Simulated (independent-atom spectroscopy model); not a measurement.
## Ta₂Ni₃Ge: electron backscattering and penetration

Material: Ta₂Ni₃Ge, density 12.629 g/cm³ (from a DFT-relaxed cell). Monte Carlo simulation with 6000 electron tracks, free-atom Dirac elastic cross sections and the Joy-Luo stopping power; no straggling, secondaries or channelling.

Beam tilt 60° from the normal.

```csv
beam (keV),backscatter coefficient,mean exit energy / beam energy,depth holding 99 % of tracks (nm),median deposition depth (nm),radius holding 90 % of exits (nm)
3,0.54,0.75,38,8.6,23
10,0.58,0.79,220,56,130
50,0.60,0.83,3100,820,1700
```

Run: 1.6 s of CPU time on 1 thread of Intel(R) Xeon(R) Processor @ 2.60GHz (shared host), peak memory 0.87 GiB.
